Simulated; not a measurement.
# Property card for AlBPd₃

AlBPd3:
```
CELL_PARAMETERS angstrom
      4.12263     0.00000     0.00000
      0.00000     4.12263     0.00000
      0.00000     0.00000     4.12263
ATOMIC_POSITIONS crystal
  Al 0.00000 0.00000 0.00000
  Pd 0.00000 0.50000 0.50000
  Pd 0.50000 0.00000 0.50000
  Pd 0.50000 0.50000 0.00000
  B  0.50000 0.50000 0.50000
```

Space group Pm-3m (No. 221), cubic perovskite; conventional cell a = b = c = 4.123 Å, α = β = γ = 90.00°.

Method: DFT-r²SCAN with PAW potentials. Geometry: relaxed at this level of theory. Other levels are named where they apply.

### Cell and energy

| Quantity | Value |
|---|---|
| Volume per atom | 14.01 Å³ |
| Density | 8.46 g/cm³ |
| Formation energy from the elements (no fitted shifts) | -0.32 eV/atom |

### Electronic structure

| Quantity | Result |
|---|---|
| Electronic character | metallic (no gap) |
| Density of states at the Fermi level | 0.34 states/eV per atom (mean over ±0.08 eV) |
| Gap with spin–orbit coupling | none (metallic) |

### Mechanics

| Item | Value |
|---|---|
| Bulk modulus (Birch–Murnaghan fit) | 173 GPa |
| Pressure derivative B′ | 4.9 |
| Elastic constants (relaxed ions, GPa) | C11 = 302, C12 = 109, C44 = 23.3 |
| Mechanical stability | stable (all eigenvalues of C positive) |
| Hill bulk and shear moduli | 173 and 43.0 GPa |
| Young's modulus | 119 GPa |
| Poisson's ratio | 0.39 |
| Debye temperature from the elastic constants | 314 K |

### Charges

| Quantity | Result |
|---|---|
| Bader charges | Al +1.26, Pd -0.47, B +0.16 e |

The start of the workflow was typed in or built on a structure type; neither database checked (COD, Materials Project) lists it. Whether it is the stable phase at ambient conditions was not checked. Symmetry was held in the r²SCAN relaxation; its stability against distortions is not shown here. No spin polarisation was allowed. As this level gives no gap, shear constants depend on the k-mesh and smearing (Fermi–Dirac, 0.1 eV here). The references are the lowest solids computed at this level, not always the standard phases. Spin–orbit coupling is left out wherever it is not named.

Potentials: the earlier of the program's two PAW sets. The files were generated under PBE; for other functionals the program regenerates the frozen cores, and for LDA and PBEsol the local potential too.
